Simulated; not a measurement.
NbN:
```cif
data_NNb
_chemical_formula_sum 'Nb1 N1'
_space_group_name_H-M_alt 'P-6m2'
_space_group_IT_number 187
_space_group_name_Hall 'P -6 2'
_cell_length_a 2.95294
_cell_length_b 2.95294
_cell_length_c 2.87646
_cell_angle_alpha 90.000
_cell_angle_beta 90.000
_cell_angle_gamma 120.000
loop_
_atom_site_label
_atom_site_type_symbol
_atom_site_symmetry_multiplicity
_atom_site_Wyckoff_symbol
_atom_site_fract_x
_atom_site_fract_y
_atom_site_fract_z
_atom_site_occupancy
Nb1 Nb 1 a 0.00000 0.00000 0.00000 1
N1 N 1 f 0.66667 0.33333 0.50000 1
```

This is the r²SCAN-relaxed structure.

Task: All from r²SCAN in a plane-wave PAW code, unless another level is named. Predict the electronic character.

Result: metallic (no gap).

Task: And the formation energy from the elements (no fitted shifts)?

Result: -1.32 eV/atom.

Task: Next, the density of states at the Fermi level?

Result: 0.07 states/eV per atom (mean over ±0.08 eV).

A made-up cell: these elements were put on the sites of a structure type; the Crystallography Open Database files this formula in space group No. 187, but the cells were not matched. It is not the phase usual at ambient conditions (space group No. 225). Symmetry was held in the r²SCAN relaxation; its stability against distortions is not shown here. The run is not spin-polarised. The references are the lowest solids computed at this level, not always the standard phases (solids in place of the gases). Spin–orbit coupling is left out wherever it is not named.

Potentials: the later of the program's two PAW sets.
